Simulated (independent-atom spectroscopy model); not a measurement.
## Simulated characterisation of BaP₁₀

Density 2.929 g/cm³ (from a DFT-relaxed cell); formula mass 447 g/mol; mass fractions Ba 30.7 %, P 69.3 %.

**Photon attenuation.** Computed as the mass-weighted sum of elemental attenuation coefficients from the Elam tables.

```
hν (keV)  μ/ρ (cm²/g)  half-value layer (mm)  photo (%)  coherent (%)  incoherent (%)
      10        85.10                 0.0278       98.3           1.6             0.1
      15        28.08                 0.0843       96.6           3.0             0.4
    16.6        21.23                  0.111       95.9           3.5             0.5
      20        12.73                  0.186       94.4           4.7             0.9
    33.1        3.245                  0.729       87.1           8.9             4.1
     100       0.8035                   2.95       78.2           5.8            16.0
     171       0.2692                   8.79       50.7           6.6            42.7
     200       0.2109                   11.2       41.5           6.3            52.3
     356       0.1132                   20.9       15.7           3.9            80.4
   661.7      0.07590                   31.2        5.0           1.7            93.3
```

**Electron-excited X-ray lines.** Line intensities are computed for a thin foil, without absorption or detector efficiency. Only a fixed set of main lines is modelled (Kα, Kβ; from Sc Lℓ, Lη, Lα, Lβ1-4,6,15, Lγ1-3; from Gd Mα and Mβ, which are rough), and Siegbahn partners within 80 eV are merged at their weighted mean. Lines under 0.5 % are left out.

Conditions: 120 keV beam, spectrum up to 20 keV.

| energy (keV) | assignment | relative intensity |
| --- | --- | --- |
| 2.010 | P Kα1,2 | 100.0 |
| 2.136 | P Kβ1,3 | 4.4 |
| 4.465 | Ba Lα1,2 | 9.9 |
| 4.827 | Ba Lβ1 | 4.4 |
| 4.897 | Ba Lβ3,4 | 1.7 |
| 5.157 | Ba Lβ2,15 | 1.6 |
| 5.531 | Ba Lγ1 | 0.71 |

**X-ray fluorescence.** Calculated with the Sherman equation for a thick sample under monochromatic light: primary fluorescence only, ideal detector. Only a fixed set of main lines is modelled (Kα, Kβ; from Sc Lℓ, Lη, Lα, Lβ1-4,6,15, Lγ1-3; from Gd Mα and Mβ, which are rough), and Siegbahn partners within 80 eV are merged at their weighted mean. Lines under 1 keV or 0.3 % are left out.

Conditions: 20.216 keV photons, incidence 30°, take-off 60° from the surface.

| energy (keV) | assignment | relative intensity | depth (μm) |
| --- | --- | --- | --- |
| 2.010 | P Kα1,2 | 28.4 | 3.2 |
| 2.136 | P Kβ1,3 | 1.5 | 3.7 |
| 3.954 | Ba Lℓ | 2.8 | 5.6 |
| 4.331 | Ba Lη | 1.5 | 7.0 |
| 4.465 | Ba Lα1,2 | 100.0 | 7.6 |
| 4.827 | Ba Lβ1 | 72.2 | 9.2 |
| 4.897 | Ba Lβ3,4 | 48.1 | 9.6 |
| 4.994 | Ba Lβ6 | 1.1 | 10 |
| 5.157 | Ba Lβ2,15 | 22.6 | 11 |
| 5.531 | Ba Lγ1 | 11.1 | 8.8 |
| 5.804 | Ba Lγ2,3 | 9.7 | 8.4 |

The depth is the 1/e sampling depth of each line in this geometry.
